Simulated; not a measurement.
antiAuCu3-structured Ra3Ge

The computed numbers are results of PBE, scalar-relativistic (no spin polarisation) in a plane-wave PAW code at 600 eV, Γ-centred 6×6×6 mesh, 0.05 eV Gaussian smearing; PAW files: the program's generated set soft_2.

```xyz
4
Lattice="5.6938 0.0000 0.0000 0.0000 5.6938 0.0000 0.0000 0.0000 5.6938" Properties=species:S:1:pos:R:3 pbc="T T T"
Ra    0.0000    2.8469    2.8469
Ra    2.8469    2.8469    0.0000
Ra    2.8469    0.0000    2.8469
Ge    0.0000    0.0000    0.0000
```

The start was a prototype's sites filled with these elements, not a measured cell.

Cell and atoms are those of this level's equilibrium.

Path: Γ–X–M–Γ–R–X | R–M, with Γ = (0.000, 0.000, 0.000), X = (0.000, 0.500, 0.000), M = (0.500, 0.500, 0.000), R = (0.500, 0.500, 0.500) in reciprocal vectors of the calculation's cell.

**Question.** Is it a metal or an insulator, and if it has a gap, where are the band edges on this path?

**Answer.** A metal: bands cross the Fermi level.

Bands as a text map, energy in eV from the Fermi level (dashes), each leg drawn with the same width:
```
  4.86 |***  ***** ******* ****  ****  *** ***  ** **
  4.57 |  ****    * *  ** *      ** * ***** **** **  
  4.29 |   *     * **  ****     * ** **      *    *  
  4.00 |  ****    ** ** ****   **     ****    *    **
  3.71 |**   *    * *  * *  **** **    ***     *     
  3.43 |      * ***  ***    * ** *** **** *   *******
  3.14 |  * * **** * * *****       *** ******** **** 
  2.86 |   * * **   ***** *     * *      ***     ****
  2.57 |    * *   ** * **          ** *  ** ** ***   
  2.29 |    **************        **** ** ******* ***
  2.00 |      ****** ***  *       *   ******   ******
  1.71 |   * *   **      * *    ****** * *  *** **   
  1.43 |  *    ****  **** *    ***      ****      ***
  1.14 |    * *******   ***   ***       ****         
  0.86 | * * *    **** ** ***           **           
  0.57 |  * * ****   **  ***  ****      * **     ****
  0.29 |******       * *  ******  *    *        * *  
  0.00 |***---------*------****------***------**-*---
 -0.29 |****      **    *  * **   *******   *** *    
 -0.57 | *  ******       **** *****  *  ****  ***    
 -0.86 |  *  **  ****   ****   **  ***    * ***  **  
 -1.14 |   **      *******         *  *  *     *** **
 -1.43 |             ***          *    **         ***
 -1.71 |           **   *               *            
 -2.00 |    *     *      **    ***       *           
 -2.29 |**** *****         ****           **         
 -2.57 |                                             
 -2.86 |                                             
        Γ      X      M      Γ      R      XR       M
```

Spin–orbit coupling, which matters for such heavy elements, is left out.

Cost: the PBE single point behind this (4 atoms in its input) took 79 s of wall time on 2 threads (processor not recorded). The program was a development build.
